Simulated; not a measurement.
TiN (rock salt)

```yaml
crystal:
  lattice:
    - [0.00000, 2.12350, 2.12350]
    - [2.12350, 0.00000, 2.12350]
    - [2.12350, 2.12350, 0.00000]
  atoms:
    - { symbol: Ti, position: [0.00000, 0.00000, 0.00000] }
    - { symbol: N, position: [0.50000, 0.50000, 0.50000] }
```

This relaxed cell (volume V₀) is scaled evenly in all directions, its shape held. Symmetry pins the atoms to their sites.

Method: PBE (plane waves to 420 eV, PAW, scalar-relativistic). k mesh 19×19×19 (Γ-centred), Fermi-Dirac smearing 0.05 eV. E stands for the smeared free energy. Compression counts positive. The relaxation of TiN began in Pnma and ended in this group. TiN is run without spin polarisation. TiN was relaxed with its symmetry unable to fall. ΔE is measured from the relaxed starting cell. The last digit holds for this mesh only.

| V (Å³/atom) | ΔE (meV/atom) |
|---|---|
| 8.043 | withheld |
| 8.426 | 148.7 |
| 8.809 | 61.2 |
| 9.192 | 14.2 |
| 9.575 | 0.0 |
| 9.958 | 12.4 |
| 10.341 | 46.3 |
| 10.724 | 97.6 |
| 11.107 | 163.0 |

Question: Fit a third-order Birch-Murnaghan form (E₀, V₀, B₀, B₀′ free) to the given rows and predict ΔE at V = 8.043.

Answer: Least squares on the 8 given rows: ΔE = E₀ + (9V₀B₀/16)·y²·[2 + (B₀′ − 4)y], y = (V₀/V)^(2/3) − 1, with V₀ = 9.575 Å³/atom, B₀ = 276.4 GPa (160.2 GPa = 1 eV/Å³; the term in eV is multiplied by 1000), B₀′ = 4.26, E₀ = 0.04 meV/atom; root-mean-square residual 0.06 meV/atom. At 8.043 the fit gives 286.9 meV/atom; the calculation gives 286.6 meV/atom, so the extrapolation is off by 0.3 (+0.1 %). For the pressure the fit gives 70.0 GPa against the computed 69.8 GPa.

(A scan under strain: stresses follow from slopes of the energy per volume, elastic moduli from its curvatures.)
